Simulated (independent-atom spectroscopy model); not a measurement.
Calculated: specular X-ray reflectivity by Parratt recursion with Névot-Croce roughness and Henke factors; no beam divergence or background; θ is the grazing angle of incidence, not 2θ. Photon energy 10000 eV (λ = 1.2398 Å).

**Question.** A film of GaN lies on InP (density 4.81 g/cm³, roughness 0.16 nm). What thickness, density and surface roughness give this curve?

```
θ (°)  log₁₀ R
  0.1    -0.01
 0.15    -0.01
  0.2    -0.02
 0.25    -0.25
  0.3    -0.83
 0.35    -1.37
  0.4    -1.86
 0.45    -2.17
  0.5    -2.28
 0.55    -2.37
  0.6    -2.51
 0.65    -2.71
  0.7    -2.97
 0.75    -3.20
  0.8    -3.31
 0.85    -3.33
  0.9    -3.35
 0.95    -3.42
    1    -3.57
 1.05    -3.77
  1.1    -3.97
 1.15    -4.07
  1.2    -4.05
 1.25    -4.03
  1.3    -4.07
 1.35    -4.18
  1.4    -4.36
 1.45    -4.56
  1.5    -4.68
 1.55    -4.66
  1.6    -4.61
 1.65    -4.61
  1.7    -4.69
 1.75    -4.85
  1.8    -5.05
 1.85    -5.22
  1.9    -5.22
 1.95    -5.14
    2    -5.11
 2.05    -5.15
```

**Answer.** The curve was made with thickness 9.59 nm, density 5.82 g/cm³ and roughness 0.3 nm. In a fit the fringe spacing fixes the thickness, the fringe contrast, and the critical angle where the film's is the higher one, the density, and the decay at high angle the roughness. Three successive clear minima on this grid, from 1.15° to 1.9°, give λ/(2Δsin θ) ≈ 9.5 nm without a refraction correction.
